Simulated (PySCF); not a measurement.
**CH3BrFIn (SMILES [CH3][In]([F])[Br]): properties at several levels of theory**

| quantity | value | level | conditions |
|---|---|---|---|
| dipole moment | 3.99 D | CAM-B3LYP/def2-TZVP, PySCF | [1] |
| dipole moment | 3.83 D | PBE/def2-TZVP, PySCF | [1] |
| highest occupied level | -9.61 eV | CAM-B3LYP/def2-TZVP, PySCF | [1] |
| highest occupied level | -7.01 eV | PBE/def2-TZVP, PySCF | [1] |
| mean static polarisability | 66.2 bohr³ | CAM-B3LYP/def2-TZVP, PySCF | [1] |
| mean static polarisability | 70.1 bohr³ | PBE/def2-TZVP, PySCF | [1] |
| orbital gap | 8.69 eV | CAM-B3LYP/def2-TZVP, PySCF | [1] |
| orbital gap | 4.32 eV | PBE/def2-TZVP, PySCF | [1] |

[1] gas phase, geometry PBE0-D3(BJ)/def2-SVP.

Read each number with its level of theory.
